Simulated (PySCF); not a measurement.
Data sheet of BiCl2+ (SMILES [Cl][Bi+][Cl])

**Molecular properties.** Highest occupied level: -15.97 eV (CAM-B3LYP/def2-TZVPD, PySCF) [1]. Highest occupied level: -13.26 eV (PBE/def2-TZVPD, PySCF) [2]. Highest occupied level: -14.60 eV (PBE0/def2-TZVPD, PySCF) [2]. Mean static polarisability: 60.7 bohr³ (CAM-B3LYP/def2-TZVPD, PySCF) [1]. Mean static polarisability: 63.7 bohr³ (PBE/def2-TZVPD, PySCF) [2]. Mean static polarisability: 61.9 bohr³ (PBE0/def2-TZVPD, PySCF) [2]. Orbital gap: 6.82 eV (CAM-B3LYP/def2-TZVPD, PySCF) [1]. Orbital gap: 2.55 eV (PBE/def2-TZVPD, PySCF) [2]. Orbital gap: 4.49 eV (PBE0/def2-TZVPD, PySCF) [2].

[1] gas phase, geometry PBE0-D3(BJ)/def2-TZVP. [2] gas phase, geometry B3LYP-D3(BJ)/def2-TZVP.

Each value carries the errors of the level beside it; levels differ from row to row.
